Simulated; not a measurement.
The relaxed structure here is a generated cell of NbAs: the first start was made by placing the elements on the sites of a structure type, and the end was not matched to a known phase here, so it may be hypothetical.

The end point of a relaxation of NbAs. Level of theory: PBEsol (plane waves to 420 eV, PAW, scalar-relativistic).

```cif
data_As2Nb2
_chemical_formula_sum 'Nb2 As2'
_space_group_name_H-M_alt 'P 1'
_space_group_IT_number 1
_cell_length_a 5.77216
_cell_length_b 5.77216
_cell_length_c 5.77216
_cell_angle_alpha 143.317
_cell_angle_beta 143.317
_cell_angle_gamma 52.849
loop_
_space_group_symop_operation_xyz
  'x, y, z'
loop_
_atom_site_label
_atom_site_type_symbol
_atom_site_fract_x
_atom_site_fract_y
_atom_site_fract_z
_atom_site_occupancy
Nb1 Nb 0.75000 0.25000 0.50000 1
Nb2 Nb 0.00000 0.00000 0.00000 1
As1 As 0.50000 0.50000 0.00000 1
As2 As 0.25000 0.75000 0.50000 1
```

Problem. Find the space group and the Wyckoff positions (tolerance 0.01 Å).

Solution. Space group I4₁/amd, origin choice 1 (No. 141); a = 3.6327 Å, b = 3.6327 Å, c = 10.3382 Å, α = 90.00°, β = 90.00°, γ = 90.00°

```csv
atom,site,symmetry,x,y,z
Nb,4a,-4m2,0.0000,0.0000,0.0000
As,4b,-4m2,0.0000,0.0000,0.5000
```

This is the AFLOW prototype AB_tI8_141_a_b ("40", as in NbP).

Problem. Give the shortest distances between elements (the closest pairs, up to four, under 3.6 Å).

Solution. As–Nb 2.57 Å; As–As 3.16 Å; Nb–Nb 3.16 Å.

```json
{
 "volume_per_atom": "17.05 Å³",
 "density": "8.17 g/cm³",
 "band_gap": "zero (metallic)",
 "Density of states at the Fermi level": "about 0.92 states/eV/atom (0.05 eV Fermi–Dirac broadening, 18×18×18 k-mesh)"
}
```

No spin polarisation in the result.

The run could not lose the symmetry of its start: the end is stationary, and may be a saddle point rather than a minimum.

All atoms sit on sites fixed by symmetry, so only the cell could relax.
